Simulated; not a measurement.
A starting guess for TaAl:

```xyz
2
Lattice="0.0000 2.5385 2.5385 2.5385 0.0000 2.5385 2.5385 2.5385 0.0000" Properties=species:S:1:pos:R:3 pbc="T T T"
Ta     0.0000     0.0000     0.0000
Al     2.5385     2.5385     2.5385
```

### Question
What pressure does PBE (plane waves, PAW) find here?

### Answer
18.6 GPa.

### Question
Cell and atoms are relaxed under the start's symmetry. What changes?

### Answer
The volume grows by 12.8 % and the energy changes by -111 meV/atom; space group Fm-3m. Structure at the end of this first relaxation, on an 11×11×11 k-mesh:
```xyz
2
Lattice="0.0000 2.6428 2.6428 2.6428 0.0000 2.6428 2.6428 2.6428 0.0000" Properties=species:S:1:pos:R:3 pbc="T T T"
Ta     0.0000     0.0000     0.0000
Al     2.6428     2.6428     2.6428
```

The start of the workflow was typed in or built on a structure type; neither database checked (COD, Materials Project) lists it. It is a hypothetical rock-salt cell. The PBE relaxation kept the symmetry of its start; whether a distortion lowers the energy is not shown. The run is not spin-polarised. Its formation energy is positive at this level, so it is unstable against separation into the elements and isn't the stable phase. Spin–orbit coupling is left out wherever it is not named.

Potentials: the earlier of the program's two PAW sets.
